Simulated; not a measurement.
## Property card for two-dimensional Mo2Cl2N

Mo$_{2}$Cl$_{2}$N:
```yaml
crystal:
  lattice:
    - [2.98497, 0.00000, 0.00000]
    - [-1.49248, 2.58506, 0.00000]
    - [0.00000, 0.00000, 39.00000]
  atoms:
    - { symbol: Cl, position: [0.33333, 0.66667, 0.41793] }
    - { symbol: Mo, position: [0.66667, 0.33333, 0.46470] }
    - { symbol: N, position: [0.00000, 0.00000, 0.50000] }
    - { symbol: Mo, position: [0.33333, 0.66667, 0.53530] }
    - { symbol: Cl, position: [0.66667, 0.33333, 0.58207] }
```
The layer is periodic in x and y and isolated along z.

Method: PBE (plane waves, PAW). Lattice and atoms are relaxed at this level; other levels are named.

### Structure

| Item | Value |
|---|---|
| In-plane lattice | a = 2.985 Å |
| Distance between the outermost nuclei | 6.40 Å |

### Electronic structure

| Quantity | Result |
|---|---|
| Electronic character | metallic |
| Work function | 4.28 eV |
| Gap with spin–orbit coupling | none |

### Phonons

| Item | Result |
|---|---|
| Highest zone-centre frequency | 540 cm⁻¹ |
| Dynamical stability at Γ | unstable, down to 206i cm⁻¹ |

Space group P-3m1 (M2XT2 MXene (fcc sites)-type). The layer was typed in or built on a layer type; whether it exists free-standing was not checked. The cell was relaxed with PBE under the symmetry of its start. The workflow began spin-polarised and lost its moments. As this level gives no gap, phonon frequencies hold no LO–TO term and depend on the k-mesh and smearing (Fermi–Dirac, 0.1 eV here). Scalar-relativistic: spin–orbit coupling is off unless named, which matters more the heavier the elements.

Potentials: the later of the program's two PAW sets.
